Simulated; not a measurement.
Relaxed-ion elastic tensor of TiAl (L1₀ or tetragonal B2, P4/mmm) in GPa (Voigt order), PBEsol (plane waves, PAW); density 3.94 g/cm³, 15.77 Å³ per atom.

```csv
,1,2,3,4,5,6
1,206,63.2,92.2,0.0,0.0,0.0
2,63.2,206,92.2,0.0,0.0,0.0
3,92.2,92.2,176,0.0,0.0,0.0
4,0.0,0.0,0.0,120,0.0,0.0
5,0.0,0.0,0.0,0.0,120,0.0
6,0.0,0.0,0.0,0.0,0.0,39.4
```

Task: Is the crystal mechanically stable?

Result: Yes: the smallest eigenvalue of C is 39.4 GPa.

Task: Work out the Voigt, Reuss and Hill averages.

Result: K_V = 120, K_R = 120, K_H = 120; G_V = 78.6, G_R = 62.7, G_H = 70.6 GPa.

Task: Give Young's modulus, Poisson's ratio, Pugh's ratio and the universal anisotropy index.

Result: E = 9KG/(3K + G) = 177 GPa; ν = 0.25; K/G = 1.71 (near the Pugh limit of 1.75, no verdict); A_U = 5G_V/G_R + K_V/K_R − 6 = 1.27.

Task: Estimate the sound speeds and the Debye temperature.

Result: v_l = √((K + 4G/3)/ρ) = 7380 m/s, v_t = √(G/ρ) = 4230 m/s, mean 4700 m/s; Θ = (h/k)(3n/4πV)^(1/3) v_m = 558 K.

Task: Solve the Christoffel equation for the three sound speeds along x, y, z.

Result: Eigenvalues of C_ijkl n_j n_l equal ρv². In km/s, slowest first: x 3.16, 5.52, 7.24; y 3.16, 5.52, 7.24; z 5.52, 5.52, 6.68.

Task: How much does each axis shrink under pressure?

Result: Linear compressibilities β_i = Σ_j S_ij (j = 1 to 3): x 2.7, y 2.7, z 2.8 per TPa.

Symmetry was held in the PBEsol relaxation. The run is not spin-polarised. As this level gives no gap, shear constants depend on the k-mesh and smearing (Fermi–Dirac, 0.1 eV here).

Potentials: the earlier of the program's two PAW sets. The files were generated under PBE; for other functionals the program regenerates the frozen cores, and for LDA and PBEsol the local potential too.
